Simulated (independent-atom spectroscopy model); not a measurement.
**X-ray reflectivity of TiO₂ / BaTiO₃ / Fe / Si**

Calculated: specular X-ray reflectivity by Parratt recursion with Névot-Croce roughness and Henke factors; no beam divergence or background; θ is the grazing angle of incidence, not 2θ. Photon energy 8047.8 eV; layers from the top.

```csv
layer,density (g/cm³),thickness (nm),roughness of its top (nm)
TiO₂,4.11,29.9,0.24
BaTiO₃,5.53,17.2,0.83
Fe,6.86,2.74,0.73
Si,2.33,substrate,0.91
```

```tsv
θ (°)	log₁₀ R
0.07	-0.01
0.09	-0.01
0.11	-0.02
0.13	-0.02
0.15	-0.03
0.17	-0.03
0.19	-0.04
0.21	-0.05
0.23	-0.06
0.25	-0.08
0.27	-0.11
0.29	-0.25
0.31	-1.08
0.33	-0.58
0.35	-1.33
0.37	-1.26
0.39	-1.65
0.41	-1.44
0.43	-1.22
0.45	-1.71
0.47	-2.60
0.49	-1.67
0.51	-1.76
0.53	-2.53
0.55	-2.10
0.57	-1.86
0.59	-2.24
0.61	-3.86
0.63	-2.21
0.65	-2.01
0.67	-2.34
0.69	-3.53
0.71	-2.64
0.73	-2.40
0.75	-2.76
0.77	-3.78
0.79	-2.69
0.81	-2.45
0.83	-2.70
0.85	-3.81
```

The reflectivity stays below one half from 0.31° on. Away from its ends the grid shows 8 minima deeper than 0.02 in log₁₀ R, and log₁₀ R is -3.8 at 0.85°.
